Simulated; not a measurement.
**MoSi2-type RaBr₂**

The computed numbers are results of PBEsol, scalar-relativistic (no spin polarisation) in a plane-wave PAW code at 600 eV, 8×8×8 k-mesh, Gaussian smearing of 0.05 eV; PAW files: the program's generated set soft_2.

Space group I4/mmm (No. 139). a = 4.332 Å, b = 4.332 Å, c = 10.411 Å, α = 90.00°, β = 90.00°, γ = 90.00°
```
atom  site  symmetry       x       y       z
  Ra    2a     4/mmm  0.0000  0.0000  0.0000
  Br    4e       4mm  0.0000  0.0000  0.3411
```

This is a trial structure made by placing the elements on a prototype's sites, so it needn't be the stable form.

Problem. Which orbitals make up the states within about 0.6 eV of the valence edge?

Solution. Br 4p 99 % (shares among the projected shells); the gap is 2.55 eV. The projected shells catch only 0 % of the states at the conduction edge, which lie mostly on empty orbitals that aren't projected.

Density of states (tetrahedra, averaged over 0.3 eV; states/eV per cell of 3 atoms; energy in eV from the Fermi level):

```tsv
E (eV)	DOS
-4.60	0.11
-4.30	3.25
-4.00	4.41
-3.70	2.62
-3.40	3.22
-3.10	5.45
-2.80	2.44
-2.50	6.27
-2.20	4.38
-1.90	3.69
-1.60	3.52
-1.30	0.64
-1.00	0.00
-0.70	0.00
-0.40	0.00
-0.10	0.00
0.20	0.00
0.50	0.00
0.80	0.00
1.10	0.00
1.40	0.11
1.70	0.32
2.00	0.39
2.30	0.47
2.60	0.99
2.90	1.37
3.20	1.23
3.50	1.69
3.80	2.62
4.10	3.20
4.40	3.36
4.70	4.14
5.00	4.75
5.30	5.38
5.60	4.62
5.90	3.14
```

Formal charges Ra²⁺, Br⁻ balance and leave closed shells on every ion, so a band insulator is expected, and the gap is 2.55 eV.

Kohn–Sham gaps of semilocal functionals lie under measured ones, often by a third or more. Spin–orbit coupling, which matters for such heavy elements, is left out.

The PBEsol single point behind this (3 atoms in its input) needed 17 s (wall time) on 4 threads of Intel Xeon Platinum 8488C (Sapphire Rapids), with a peak memory of 0.92 GiB. Launch command: `dft run input.yaml --threads 4 --pin off --max-ram 4096MiB --backend cpu --events-out ev --progress --plain --runs-dir out`. The host was shared, so the time is rough. The program was a development build.
